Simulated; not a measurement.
Mo (bcc (W type)), relaxed and computed with several functionals (plane waves, PAW).

```csv
functional,a (Å)
PBEsol,3.129
LDA,3.112
r²SCAN,…
PBE+D3(BJ),3.130
PBE,3.160
r²SCAN+D4,3.144
```

**Question.** Some entries are withheld; supply them.

**Answer.** 
- r²SCAN, a (Å): 3.151

All cells were relaxed under the symmetry of their starts (and spin orders); stability against distortions was not tested throughout. Rows with no word on spin ran without spin polarisation. Scalar-relativistic: spin–orbit coupling is off unless named, which matters more the heavier the elements.

Potentials: the earlier of the program's two PAW sets. The files were generated under PBE; for other functionals the program regenerates the frozen cores, and for LDA and PBEsol the local potential too.

The program is a plane-wave DFT code.
